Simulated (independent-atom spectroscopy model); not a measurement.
Calculated for a thin film: kinematic factor at the mean atomic weight, Rutherford cross section in the laboratory frame with L'Ecuyer screening, area = atoms × cross section. Energy loss, isotope splitting and nuclear resonances are left out, resolution is ideal, and atoms about as light as the ion give no peak. Conditions: 0.3 MeV ¹H ions, scattering angle 150°.

Task: Which composition gives this spectrum?

```
energy (keV)  relative intensity
       229.3                 1.6
       280.5                 8.3
       291.9               100.0
```

In this model the signal per atom, relative to the largest, is 0.0160 for the peak at 229.3, 0.220 for the peak at 280.5, 1.00 for the peak at 291.9.

A. BaFe₂N₂
B. Ba₃Fe₃N₅
C. Ba₈Fe₃N₈
D. Ba₁₀Fe₅N₇

Result: C. Assignments: 229.3 N, 280.5 Fe, 291.9 Ba. Intensity over signal per atom gives N 1.6/0.0160 ≈ 100, Fe 8.3/0.220 ≈ 38, Ba 100.0/1.00 ≈ 100, in the ratio 8 : 3 : 8.
